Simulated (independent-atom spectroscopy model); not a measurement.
**Tb₃S₃N: X-ray fluorescence**

Material: Tb₃S₃N, density 6.57 g/cm³ (from a DFT-relaxed cell). Calculated with the Sherman equation for a thick sample under monochromatic light: primary fluorescence only, ideal detector. Only a fixed set of main lines is modelled (Kα, Kβ; from Sc Lℓ, Lη, Lα, Lβ1-4,6,15, Lγ1-3; from Gd Mα and Mβ, which are rough), and Siegbahn partners within 80 eV are merged at their weighted mean. Lines under 1 keV or 0.3 % are left out.

Input settings:

```yaml
task: "xrf"
elements: ["Tb", "S", "N"]
counts: [3, 3, 1]
density: 6.57   # g/cm^3
photon_energy: 22.163   # keV
incidence_angle: 90   # deg
take_off_angle: 30   # deg
```

Conditions: 22.163 keV photons, incidence 90°, take-off 30° from the surface.

```
energy (keV)  assignment  relative intensity  depth (μm)
       1.239    Tb Mα1,2                0.81        0.48
       2.307     S Kα1,2                0.36        0.36
       5.546       Tb Lℓ                 3.1         2.6
       6.269    Tb Lα1,2               100.0         3.4
       6.284       Tb Lη                 1.7         3.5
       6.940      Tb Lβ4                20.5         4.4
       6.977      Tb Lβ1                81.7         4.4
       7.097      Tb Lβ3                30.4         4.6
       7.116      Tb Lβ6                 1.3         4.6
       7.367   Tb Lβ2,15                24.7         5.0
       8.105      Tb Lγ1                 8.9         2.8
       8.413    Tb Lγ2,3                 6.3         2.3
```

The depth is the 1/e sampling depth of each line in this geometry.

No peak is listed for N: its lines are not excited, lie outside the range or fall under the cut.
